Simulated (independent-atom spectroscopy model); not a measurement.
**X-ray reflectivity of TiSi₂ / Ru / Si**

Simulated: specular X-ray reflectivity by Parratt recursion with Névot-Croce roughness and Henke factors; no beam divergence or background; θ is the grazing angle of incidence, not 2θ. Photon energy 8047.8 eV; layers from the top.

| layer | density (g/cm³) | thickness (nm) | roughness of its top (nm) |
| --- | --- | --- | --- |
| TiSi₂ | 3.88 | 32.5 | 0.33 |
| Ru | 11.4 | 21.3 | 0.78 |
| Si | 2.33 | substrate | 0.54 |

```tsv
θ (°)	log₁₀ R
0.07	-0.01
0.09	-0.01
0.11	-0.02
0.13	-0.02
0.15	-0.03
0.17	-0.03
0.19	-0.04
0.21	-0.05
0.23	-0.06
0.25	-0.08
0.27	-0.13
0.29	-0.31
0.31	-1.16
0.33	-0.29
0.35	-0.42
0.37	-0.73
0.39	-0.39
0.41	-0.32
0.43	-0.45
0.45	-0.71
0.47	-0.73
0.49	-0.97
0.51	-1.19
0.53	-1.17
0.55	-1.49
0.57	-1.47
0.59	-1.51
0.61	-2.01
0.63	-1.93
0.65	-1.78
0.67	-2.07
0.69	-1.99
0.71	-1.73
0.73	-1.88
0.75	-2.60
0.77	-3.01
0.79	-2.68
0.81	-3.13
0.83	-2.48
0.85	-2.07
```

The reflectivity stays below one half from 0.35° on. Away from its ends the grid shows 8 minima deeper than 0.02 in log₁₀ R, and log₁₀ R is -2.1 at 0.85°.
